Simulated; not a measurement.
The relaxed structure here is a generated cell of Bi2Te3: the first start was made by a random draw of sites in a space group, and the end was not matched to a known phase here, so it may be hypothetical. Known forms of Bi2Te3 include space group No. 166.

One stationary structure of Bi$_{2}$Te$_{3}$. Calculation: r2SCAN (plane waves to 500 eV, PAW, scalar-relativistic).

```xyz
5
Lattice="3.8389 -5.7481 0.0000 3.8389 5.7481 0.0000 0.0000 0.0000 5.0744" Properties=species:S:1:pos:R:3 pbc="T T T"
Bi     1.9624     0.0000     0.0000
Bi     5.7154     0.0000     0.0000
Te     3.8389     0.0000     2.5372
Te     3.8389     3.6080     0.0000
Te     3.8389    -3.6080     0.0000
```

### Question
Determine the symmetry and give the standard cell with its independent sites.

### Answer
Space group Cmmm (No. 65); a = 7.6778 Å, b = 11.4963 Å, c = 5.0744 Å, α = β = γ = 90.00°

| atom | site | symmetry | x | y | z |
|---|---|---|---|---|---|
| Bi | 4g | 2mm | 0.2556 | 0.0000 | 0.0000 |
| Te | 2c | mmm | 0.0000 | 0.5000 | 0.5000 |
| Te | 4i | m2m | 0.0000 | 0.1862 | 0.0000 |

### Question
Give the shortest distances between elements (the closest pairs, up to four, under 3.6 Å).

### Answer
Bi–Te 2.90 Å.

The volume per atom is 44.79 Å³, the density comes out as 5.94 g/cm³ and the band gap is no gap (metallic). The density of states at the Fermi level comes out as about 0.10 states/eV/atom (0.05 eV Fermi–Dirac broadening, 8×8×9 k-mesh).

No spin polarisation in the result.

The run could not lose the symmetry of its start, so the end can be a saddle point.
